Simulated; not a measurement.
NbP4Si2:
```xyz
7
Lattice="3.5218 0.0000 0.0000 -1.7609 3.0500 0.0000 0.0000 0.0000 45.0000" Properties=species:S:1:pos:R:3 pbc="T T F"
P      0.0000     2.0333    17.8222
Si     1.7609     1.0167    18.7972
P      1.7609     1.0167    21.0154
Nb     0.0000     0.0000    22.5000
P      1.7609     1.0167    23.9846
Si     1.7609     1.0167    26.2028
P      0.0000     2.0333    27.1778
```
The run is spin-polarised; directions of the spins, atom by atom: 0 0 0 ↓ 0 0 0.
Free-standing layer in the xy plane with vacuum along z and no interaction between images.

Relaxed with r²SCAN+D4. Special points in fractions of this cell's reciprocal vectors: Γ (0.000, 0.000, 0.000); M (0.500, 0.000, 0.000); K (0.333, 0.333, 0.000).

Problem. List the band energies nearest the Fermi level at these points for r²SCAN+D4 (plane waves, PAW).

Solution. In eV from the Fermi level; about four levels below and three above (degenerate sets whole), none deeper than 8.9 eV; points with the same levels are listed once.

```csv
k,below,above
Γ ↑,-1.33 -1.33 -1.15 -0.78 -0.78,0.61 2.86 2.86
M ↑,-2.11 -1.15 -0.52 -0.17,1.52 1.66 2.30
K ↑,-3.39 -1.91 -1.79 -1.57,1.06 2.21 2.25
Γ ↓,-1.19 -0.89 -0.89 -0.05,2.78 2.78 2.83 2.83
M ↓,-2.23 -1.19 -0.77 -0.59,1.51 1.60 2.22
K ↓,-3.46 -2.00 -1.82 -1.68,0.57 1.37 2.06
```

Space group P-6m2 (MA2Z4 (prismatic core, outer Z over the empty site)-type). The layer was typed in or built on a layer type; whether it exists free-standing was not checked. Symmetry was held in the r²SCAN+D4 relaxation; its stability against distortions is not shown here. Spin order of the final state: ferromagnetic, the only order run, not a proven ground state. The cell computed holds one magnetic atom, so no antiferromagnetic order was within reach. Other orbital occupations within this spin state were not tried. Scalar-relativistic: spin–orbit coupling is off unless named, which matters more the heavier the elements.

Potentials: the later of the program's two PAW sets.
